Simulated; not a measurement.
Ta₂NTe₂:
```yaml
crystal:
  lattice:
    - [3.44748, 0.00000, 0.00000]
    - [-1.72374, 2.98560, 0.00000]
    - [0.00000, 0.00000, 38.00000]
  atoms:
    - { symbol: Te, position: [0.33333, 0.66667, 0.42022] }
    - { symbol: Ta, position: [0.66667, 0.33333, 0.47301] }
    - { symbol: N, position: [0.00000, 0.00000, 0.50000] }
    - { symbol: Ta, position: [0.33333, 0.66667, 0.52699] }
    - { symbol: Te, position: [0.66667, 0.33333, 0.57978] }
```
The layer is periodic in x and y and isolated along z.

Relaxed with r²SCAN+D4. Special points in fractions of this cell's reciprocal vectors: Γ (0.000, 0.000, 0.000); M (0.500, 0.000, 0.000); K (0.333, 0.333, 0.000).

Task: List the band energies nearest the Fermi level at these points for r²SCAN+D4 with spin–orbit coupling in a plane-wave PAW code.

Result: In eV from the Fermi level; about four levels below and three above (degenerate sets whole), none deeper than 8.9 eV; points with the same levels are listed once.

```csv
k,below,above
Γ,-0.81 -0.81 -0.50 -0.50,0.36 0.36 0.51 0.51
M,-1.72 -1.72 -1.57 -1.57,0.75 0.75 1.05 1.05
K,-0.58 -0.58 -0.46 -0.46,2.08 2.08 2.47 2.47
```

Space group P-3m1 (M2XT2 MXene (fcc sites)-type). The layer was typed in or built on a layer type; whether it exists free-standing was not checked. The r²SCAN+D4 relaxation kept the symmetry of its start; whether a distortion lowers the energy is not shown. The workflow began spin-polarised and lost its moments.

Potentials: the later of the program's two PAW sets.
